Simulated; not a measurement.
SnSb (rock salt, space group No. 225) under volume change, PBE in a plane-wave PAW code, scaled uniformly.

| V (Å³/atom) | E − E(relaxed) (meV/atom) | P (GPa) |
|---|---|---|
| 26.974 | 46.1 | 6.07 |
| 27.863 | 19.2 | 3.68 |
| 28.753 | ___ | ___ |
| 29.642 | 0.0 | 0.00 |
| 30.531 | 4.0 | -1.41 |
| 31.420 | ___ | ___ |
| 32.310 | 32.4 | -3.58 |

Question: What belongs in the gaps?

Answer: 
- 28.753, E − E(relaxed) (meV/atom): 4.5
- 28.753, P (GPa): 1.68
- 31.420, E − E(relaxed) (meV/atom): 15.2
- 31.420, P (GPa): -2.59

Question: What does a third-order Birch–Murnaghan fit give for V₀, B₀ and B′?

Answer: V₀ = 29.64 Å³/atom, B₀ = 51.2 GPa, B′ = 4.8.

Space group Fm-3m (rock salt). The workflow started from an entry of the Crystallography Open Database (COD), which files this formula under 2 space groups. Whether it is the stable phase at ambient conditions was not checked. The cell was relaxed with PBE under the symmetry of its start; its stability against distortions is not shown here. Scalar-relativistic: spin–orbit coupling is off unless named, which matters more the heavier the elements.

Potentials: the later of the program's two PAW sets.
